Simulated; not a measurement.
Si in space group Cmcm (No. 63; Si on 8f, Si on 8f, Si on 8f) at seven volumes, plane-wave PAW r²SCAN, shape and atoms relaxed at each. One row is withheld.

```
V (Å³/atom)  P (GPa)  gap on the k-mesh (eV)
-----------  -------  ----------------------
19.748             ?                       ?
20.399          5.88                    0.58
21.050          2.72                    0.64
21.701          0.00                    0.69
22.352         -2.33                    0.75
23.003         -4.31                    0.80
23.655         -5.99                    0.84
```

Q: Fit the shown pressures and predict the withheld one.

A: Third-order Birch–Murnaghan: P = (3/2)B₀(x^(7/2) − x^(5/2))[1 + (3/4)(B′ − 4)(x − 1)] with x = (V₀/V)^(2/3). Least squares on the six rows gives V₀ = 21.700 Å³/atom, B₀ = 83.48 GPa, B′ = 4.25. At V = 19.748, x = 1.0649 and P = 9.62 GPa. The run itself gave 9.56 GPa.

Q: Do the same for the gap.

A: A parabola in y = ln(V/V₀) gives E_g = 0.70 + (1.8)y + (-1)y² eV; at y = -0.0943 that is 0.52 eV. The run gave 0.51 eV.

The workflow started from a Materials Project entry (that database holds measured and hypothetical structures alike); the Crystallography Open Database copy checked does not list it. It is not the phase usual at ambient conditions (space group No. 227). The cell was relaxed with r²SCAN under the symmetry of its start; whether a distortion lowers the energy is not shown.

Potentials: the later of the program's two PAW sets.
